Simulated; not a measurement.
A starting guess for SiMo3:

```
CELL_PARAMETERS angstrom
      4.88900     0.00000     0.00000
      0.00000     4.88900     0.00000
      0.00000     0.00000     4.88900
ATOMIC_POSITIONS crystal
  Mo 0.25000 0.00000 0.50000
  Mo 0.50000 0.75000 0.00000
  Mo 0.75000 0.00000 0.50000
  Mo 0.50000 0.25000 0.00000
  Mo 0.00000 0.50000 0.75000
  Mo 0.00000 0.50000 0.25000
  Si 0.00000 0.00000 0.00000
  Si 0.50000 0.50000 0.50000
```

### Question
What pressure does DFT-LDA with PAW potentials find here?

### Answer
-9.5 GPa.

### Question
Cell and atoms are relaxed under the start's symmetry. What changes?

### Answer
The volume shrinks by 3.6 % and the energy changes by -16 meV/atom; space group Pm-3n. Structure at the end of this first relaxation, on a coarse k-mesh:
```
CELL_PARAMETERS angstrom
      4.82957     0.00000     0.00000
      0.00000     4.82957     0.00000
      0.00000     0.00000     4.82957
ATOMIC_POSITIONS crystal
  Mo 0.25000 0.00000 0.50000
  Mo 0.50000 0.75000 0.00000
  Mo 0.75000 0.00000 0.50000
  Mo 0.50000 0.25000 0.00000
  Mo 0.00000 0.50000 0.75000
  Mo 0.00000 0.50000 0.25000
  Si 0.00000 0.00000 0.00000
  Si 0.50000 0.50000 0.50000
```

The LDA relaxation kept the symmetry of its start. No spin polarisation was allowed.

Potentials: the later of the program's two PAW sets.
